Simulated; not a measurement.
NaLaO$_{2}$ in space group I4_1/amd (No. 141; Na on 4b, La on 4a, O on 8e) at seven volumes, DFT-PBEsol with PAW potentials, shape and atoms relaxed at each. One row is withheld.

```json
[
 {"V (Å³/atom)": "14.704", "P (GPa)": "7.95", "gap on the k-mesh (eV)": "3.86"},
 {"V (Å³/atom)": "15.189", "P (GPa)": "5.19", "gap on the k-mesh (eV)": "3.56"},
 {"V (Å³/atom)": "15.674", "P (GPa)": "?", "gap on the k-mesh (eV)": "?"},
 {"V (Å³/atom)": "16.158", "P (GPa)": "0.00", "gap on the k-mesh (eV)": "3.08"},
 {"V (Å³/atom)": "16.643", "P (GPa)": "-2.38", "gap on the k-mesh (eV)": "2.93"},
 {"V (Å³/atom)": "17.128", "P (GPa)": "-4.53", "gap on the k-mesh (eV)": "2.81"},
 {"V (Å³/atom)": "17.613", "P (GPa)": "-6.45", "gap on the k-mesh (eV)": "2.71"}
]
```

Question: Fit the shown pressures and predict the withheld one.

Answer: P = (3/2)B₀(x^(7/2) − x^(5/2))[1 + (3/4)(B′ − 4)(x − 1)] with x = (V₀/V)^(2/3). Least squares on the six rows gives V₀ = 16.155 Å³/atom, B₀ = 80.4 GPa, B′ = 1.39. At V = 15.674, x = 1.0204 and P = 2.48 GPa. The run itself gave 2.55 GPa.

Question: Do the same for the gap.

Answer: A parabola in y = ln(V/V₀) gives E_g = 3.09 + (-6.2)y + (21)y² eV; at y = -0.0302 that is 3.30 eV. The run gave 3.29 eV.

The first step of the workflow began from a Materials Project structure, measured or hypothetical; the Crystallography Open Database copy checked does not list it. Its standing as an ambient phase is unchecked. The cell was relaxed with PBEsol under the symmetry of its start; whether a distortion lowers the energy is not shown. Spin–orbit coupling is left out wherever it is not named.

Potentials: the later of the program's two PAW sets.
